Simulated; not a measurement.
HfGe2N4:
```yaml
crystal:
  lattice:
    - [3.16488, 0.00000, 0.00000]
    - [-1.58244, 2.74087, 0.00000]
    - [0.00000, 0.00000, 41.00000]
  atoms:
    - { symbol: N, position: [0.33333, 0.66667, 0.41154] }
    - { symbol: Ge, position: [0.66667, 0.33333, 0.42561] }
    - { symbol: N, position: [0.66667, 0.33333, 0.47141] }
    - { symbol: Hf, position: [0.00000, 0.00000, 0.50000] }
    - { symbol: N, position: [0.33333, 0.66667, 0.52859] }
    - { symbol: Ge, position: [0.33333, 0.66667, 0.57439] }
    - { symbol: N, position: [0.66667, 0.33333, 0.58846] }
```
Free-standing layer in the xy plane with vacuum along z and no interaction between images.

Relaxed with PBE.

Tabulate the total density of states from PBE (plane waves, PAW).

States/eV per cell of 7 atoms, means over 0.25 eV bins, energy of the bin centre from the valence-band maximum.

```csv
E (eV),total
-7.85,1.19
-7.60,1.00
-7.35,0.89
-7.10,0.90
-6.85,1.72
-6.60,1.07
-6.35,0.32
-6.10,0.85
-5.85,1.05
-5.60,1.69
-5.35,2.83
-5.10,2.26
-4.85,1.64
-4.60,3.07
-4.35,4.21
-4.10,4.33
-3.85,6.18
-3.60,5.59
-3.35,3.19
-3.10,3.77
-2.85,2.40
-2.60,2.41
-2.35,4.53
-2.10,4.70
-1.85,2.96
-1.60,2.35
-1.35,6.17
-1.10,4.97
-0.85,7.45
-0.60,2.05
-0.35,0.58
-0.10,0.39
0.15,0.00
0.40,0.00
0.65,0.00
0.90,0.00
1.15,0.01
1.40,0.36
1.65,0.81
1.90,0.98
2.15,1.20
2.40,1.61
2.65,1.32
2.90,1.30
3.15,1.44
3.40,1.93
3.65,2.20
3.90,3.28
4.15,3.65
4.40,2.81
4.65,3.29
4.90,2.34
5.15,2.62
5.40,1.97
5.65,2.84
5.90,4.92
```

Space group P-3m1 (MA2Z4 (octahedral core, outer Z over the far inner Z)-type). The layer was typed in or built on a layer type; whether it exists free-standing was not checked. Symmetry was held in the PBE relaxation; whether a distortion lowers the energy is not shown. No spin polarisation was allowed. Scalar-relativistic: spin–orbit coupling is off unless named, which matters more the heavier the elements.

Potentials: the later of the program's two PAW sets.
